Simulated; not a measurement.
The relaxed structure here is a generated cell of GeS: the first start was made by placing the elements on the sites of a structure type, and the end was not matched to a known phase here, so it may be hypothetical.

The end point of a relaxation of GeS. Space group P6₃/mmc (No. 194), NiAs type. Calculation: PBEsol (plane waves to 420 eV, PAW, scalar-relativistic).

```cif
data_Ge2S2
_chemical_formula_sum 'S2 Ge2'
_space_group_name_H-M_alt 'P63/mmc'
_space_group_IT_number 194
_space_group_name_Hall '-P 6c 2c'
_cell_length_a 3.66701
_cell_length_b 3.66701
_cell_length_c 6.68663
_cell_angle_alpha 90.000
_cell_angle_beta 90.000
_cell_angle_gamma 120.000
loop_
_atom_site_label
_atom_site_type_symbol
_atom_site_symmetry_multiplicity
_atom_site_Wyckoff_symbol
_atom_site_fract_x
_atom_site_fract_y
_atom_site_fract_z
_atom_site_occupancy
S1 S 2 c 0.33333 0.66667 0.25000 1
Ge1 Ge 2 a 0.00000 0.00000 0.00000 1
```

```yaml
volume_per_atom: 19.47 Å³
band_gap: no gap (metallic)
Density of states at the Fermi level: about 0.13 states/eV/atom (0.05 eV Fermi–Dirac broadening, 15×15×7 k-mesh)
shortest_distances: Ge–S 2.70 Å; Ge–Ge 3.34 Å
k-mesh: 15×15×7
```

Band energies at high-symmetry points (eV from the Fermi level; labels of this space group; no spin-orbit coupling), from −5 eV up to 1.4 eV:

```tsv
point	energies
Γ	-3.60 -2.55 -2.55 -2.25 -2.25 0.21 1.21
M	-4.24 -2.57 -2.25 -1.14 -0.17 0.80
K	0.58
A	-2.38 -2.38 -2.38 -2.38 -1.45 -1.45
L	-4.54 -4.54 -3.72 -3.72 -3.60 -3.60
H	-3.20 -3.20 -2.81 -2.81 -0.40 -0.40
```

No spin polarisation in the result.

The run could not lose the symmetry of its start, so the end can be a saddle point.

It was reached from a disturbed copy of a F-43m (No. 216) cell (zinc blende type), against which it lies -0.26 eV/atom.
